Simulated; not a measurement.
input.yaml:

```yaml
crystal:
  lattice:
    - [0.0, 4.431204078, 4.431204078]
    - [4.431204078, 0.0, 4.431204078]
    - [4.431204078, 4.431204078, 0.0]
  atoms:
    - { symbol: Fr, position: [0.0, 0.0, 0.0] }
    - { symbol: Br, position: [0.25, 0.25, 0.25] }
basis:
  ecutwfc: 600
  ecutrho_ratio: 5
kpoints:
  mp_grid: { grid: [4, 4, 4] }
hamiltonian:
  xc: pbesol
scf:
  occupations: { method: gaussian, width: 0.05 }
output:
  forces: true
  stress: true
  eigenvalues: true
```

Launched as:
```sh
dft run input.yaml --threads 4 --pin off --max-ram 4096MiB --backend cpu --events-out ev --progress --plain --runs-dir out
```

The structure was built from a prototype; whether the compound forms in it isn't claimed.

What will the run give?

Pressure -1.0 GPa, gap on the mesh 3.53 eV (PBEsol, scalar-relativistic).

What the program printed, in part:

```
Pseudopotentials: kind: paw
Pseudopotential: Fr, paw, valence charge 19, recommended cutoff 480 eV (normal), Fr.paw
Pseudopotential: Br, paw, valence charge 7, recommended cutoff 420 eV (normal), Br.paw
Crystal: 2 atoms, lattice volume = 174.018 Å³
Basis set: ecut = 600 eV, 5817 PW (Γ), exchange–correlation on 120×120×120 points (8 copies of the dense FFT grid, shifted against one another)
Bands: 17, of which v1, the nominal top of the filled ones, is band 13 counted from 1 (12 counted from 0)
Symmetry: 24 space group operations
Space group: F-43m (ITA 216), of the structure as read, at distance tolerance 5.6e-5 Å
k-points: 8 of 64 (time reversal used)
Initial density: superposition of atomic densities (chi_scale 0.1, normalization cell, long waves kept (reshape's long-wave potential 0.00 eV rms))
Initial wavefunctions: pseudopotential atomic-orbital guess
Functional: x = pbesol(κ = 0.804, μ = 0.12346), c = pbesol(β = 0.046)
```

```
SCF iter   1: F=—  HF=-17285.492633 eV  |F-HF|=—  |Δ(HF+E_count)|=         —  Δρ=2.71e-2  dr2=3.08e0
SCF iter   2: F=—  HF=-17284.317398 eV  |F-HF|=—  |Δ(HF+E_count)|=    1.18e0  Δρ=8.08e-3  dr2=2.31e-1
SCF iter   3: F=—  HF=-17284.264299 eV  |F-HF|=—  |Δ(HF+E_count)|=   5.31e-2  Δρ=2.94e-3  dr2=2.09e-2
SCF iter   4: F=—  HF=-17284.273598 eV  |F-HF|=—  |Δ(HF+E_count)|=   9.30e-3  Δρ=8.21e-4  dr2=1.67e-3
SCF iter   5: F=—  HF=-17284.275069 eV  |F-HF|=—  |Δ(HF+E_count)|=   1.47e-3  Δρ=1.63e-4  dr2=3.61e-5
SCF iter   6: F=—  HF=-17284.275078 eV  |F-HF|=—  |Δ(HF+E_count)|=   8.74e-6  Δρ=1.30e-5  dr2=3.15e-7
SCF iter   7: F=-17284.275078 eV  HF=-17284.275078 eV  |F-HF|=1.01e-8  |Δ(HF+E_count)|=   3.51e-7  Δρ=1.73e-6  dr2=4.32e-9
```

```
SCF 1 converged in 7 iterations: F = -17284.275078 eV  dr2 = 4.32e-9
SCF converged after 7 iterations
Free energy (F): -17284.275078 eV
E sigma→0 (E₀):  -17284.275078 eV
Fermi energy:    0.935344 eV
--- Per-component energies (eV) ---
  E_band       = -635.408945
  E_kinetic    = 390.863481
  E_local      = -3885.331216  (includes V_loc(G=0)·N_el)
  E_nonlocal   = 434.676536
  E_hartree    = 1558.666299
  E_xc         = -841.637799
  E_vxc        = -272.333903  (∫ρ·V_xc dr)
  E_paw        = -13241.362869  (= ΣΔE_a)
  E_vpaw       = -420.618054  (= ΣTr[D̂ρ^β])
  E_aug_tail   = 0.000187  (compensation charges beyond the density's cutoff)
  E_ewald      = -1700.441835
  E_core_change = 0.292137  (= ΣΔE_core)
  E_smearing   =  0.000000  (= −TS)
--- Forces (eV/Å), atoms counted from 1 ---
  atom   1  Fr     0.00000000     0.00000000     0.00000000
  atom   2  Br     0.00000000     0.00000000     0.00000000
--- Stress (GPa, compression-positive) ---
       -1.027920       0.000000       0.000000
        0.000000      -1.027920       0.000000
        0.000000       0.000000      -1.027920
  P = ⅓ Tr σ = -1.0279 GPa (-10.279 kbar)
```

It took of the order of 10 core-seconds on a shared host.

Absolute energies hang on the potentials; compare differences alone.

Kohn–Sham gaps of semilocal functionals lie under measured ones, often by a third or more. These numbers lack spin–orbit coupling.
